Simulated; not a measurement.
A starting guess for La:

```
CELL_PARAMETERS angstrom
      3.75000     0.00000     0.00000
     -1.87500     3.24760     0.00000
      0.00000     0.00000     6.07000
ATOMIC_POSITIONS crystal
  La 0.33333 0.66667 0.25000
  La 0.66667 0.33333 0.75000
```

What pressure does PBEsol in a plane-wave PAW code find here?

-1.8 GPa.

Cell and atoms are relaxed under the start's symmetry. What changes?

The volume shrinks by 7.1 % and the energy changes by -15 meV/atom; space group P6_3/mmc. Structure at the end of this first relaxation, on a coarse k-mesh:
```
CELL_PARAMETERS angstrom
      3.64353     0.00000     0.00000
     -1.82176     3.15539     0.00000
      0.00000     0.00000     5.97455
ATOMIC_POSITIONS crystal
  La 0.33333 0.66667 0.25000
  La 0.66667 0.33333 0.75000
```

The workflow started from an entry of the Crystallography Open Database (COD). Its sites differ from those of the usual phase in this space group: another stacking or structure type. The PBEsol relaxation kept the symmetry of its start; its stability against distortions is not shown here. Spin–orbit coupling is left out wherever it is not named.

Potentials: the earlier of the program's two PAW sets. The files were generated under PBE; for other functionals the program regenerates the frozen cores, and for LDA and PBEsol the local potential too.
